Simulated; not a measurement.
Clean, relaxed (100) surface of HfPt, space group Pm-3m (No. 221) (top face towards +c; atoms held fixed, by place in the list: 1, 2, 3):

```
CELL_PARAMETERS angstrom
3.33465 0.00000 0.00000
0.00000 3.33465 0.00000
0.00000 0.00000 25.33661
ATOMIC_POSITIONS crystal
Pt 0.50000 0.50000 0.33548
Hf 0.00000 0.00000 0.40129
Pt 0.50000 0.50000 0.46710
Hf 0.00000 0.00000 0.53267
Pt 0.50000 0.50000 0.60272
Hf 0.00000 0.00000 0.65662
```

These are results of DFT PBE, scalar-relativistic, plane waves, PAW, not measurements. Plane waves to 420 eV, a k mesh through Γ of 9×9×1 on the computed 6-atom cell and Gaussian smearing (0.10 eV); no spin polarisation. A dipole correction removes the field between periodic images along c.

The adsorption energy is E(slab + adsorbate) − E(slab) − E(free adsorbate, spin-polarised where open-shell). With the adsorbate the cell is lengthened along c to keep the vacuum.

Problem. Si (atom) is put at the hollow (over Pt) at (0.50, 0.50) site, one adsorbate per 11.1 Å². What structure does it relax to?

Solution. E_ads = -5.26 eV. Contacts: Si–Hf 2.74 Å, Si–Pt 2.99 Å.

```
CELL_PARAMETERS angstrom
3.33465 0.00000 0.00000
0.00000 3.33465 0.00000
0.00000 0.00000 27.33661
ATOMIC_POSITIONS crystal
Pt 0.50000 0.50000 0.31094
Hf 0.00000 0.00000 0.37193
Pt 0.50000 0.50000 0.43292
Hf 0.00000 0.00000 0.49508
Pt 0.50000 0.50000 0.55853
Hf 0.00000 0.00000 0.61678
Si 0.50000 0.50000 0.66782
```

Each end is the local minimum or symmetric point that its start leads to.

For at least one of the starts the bottom face's work function also shifts by over 0.1 eV: the slab is too thin to screen the adsorbate, so the work functions aren't converged with thickness.

The adsorbed runs have no spin polarisation, so weakly bound open-shell ends lie too high.

Wall times, where recorded: PBE cell relaxation (2 atoms), 9.7 s on 2 threads of Arm Neoverse V1; PBE single point, 2.3 min on 4 threads (processor not recorded); PBE relaxation (4 runs, 6 to 7 atoms), 3.1 to 5.6 min each on one thread (processor not recorded). This isn't a like-for-like benchmark. Some hosts were shared, so the times are rough. The program was a development build.
